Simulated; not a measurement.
HfC (zinc blende, F-43m), a = 4.9960 Å, b = 4.9960 Å, c = 4.9960 Å, α = 90.00°, β = 90.00°, γ = 90.00°; the cell used has 2 atoms.

Relaxed with PBEsol. Independent-particle spectrum: no excitons, no local fields, no scissors shift; 0.1 eV broadening; ε₁ of the summed bands alone.

Question: Tabulate the dielectric function from the unnamed program at the PBEsol level (PAW).

Answer: 

| E (eV) | ε₁ xx | ε₂ xx |
|---|---|---|
| 0.0 | 23.49 | 0.00 |
| 0.5 | 23.70 | 10.12 |
| 1.0 | 13.40 | 11.02 |
| 1.5 | 10.74 | 9.17 |
| 2.0 | 9.78 | 8.65 |
| 2.5 | 7.15 | 8.08 |
| 3.0 | 7.62 | 6.01 |
| 3.5 | 10.92 | 5.86 |
| 4.0 | 10.97 | 11.48 |
| 4.5 | 4.74 | 13.66 |
| 5.0 | 4.76 | 10.76 |
| 5.5 | 2.88 | 10.72 |
| 6.0 | -5.17 | 11.34 |
| 6.5 | -1.67 | 5.91 |
| 7.0 | -0.37 | 6.79 |
| 7.5 | -3.83 | 5.00 |
| 8.0 | -1.63 | 2.40 |
| 8.5 | 0.60 | 3.05 |
| 9.0 | -0.02 | 3.80 |
| 9.5 | 0.58 | 3.84 |
| 10.0 | -0.74 | 5.00 |
| 10.5 | -1.68 | 4.31 |
| 11.0 | -1.55 | 2.96 |
| 11.5 | -1.14 | 2.67 |
| 12.0 | -1.37 | 2.46 |

Question: From ε at 0.7 eV (xx: 17.89 + 12.52i), find n, k, the normal reflectivity and the absorption coefficient.

Answer: n = 4.46, k = 1.404, R = 44 %, α = 2kE/ħc = 100000 cm⁻¹.

With all bands, ε∞ without local fields is 23.6. DFPT, with local fields, gives 22.4.

The start of the workflow was typed in or built on a structure type; neither database checked (COD, Materials Project) lists it. It is not the phase usual at ambient conditions (space group No. 225). Symmetry was held in the PBEsol relaxation; its stability against distortions is not shown here. The run is not spin-polarised. Spin–orbit coupling is left out wherever it is not named.

Potentials: the earlier of the program's two PAW sets. The files were generated under PBE; for other functionals the program regenerates the frozen cores, and for LDA and PBEsol the local potential too.
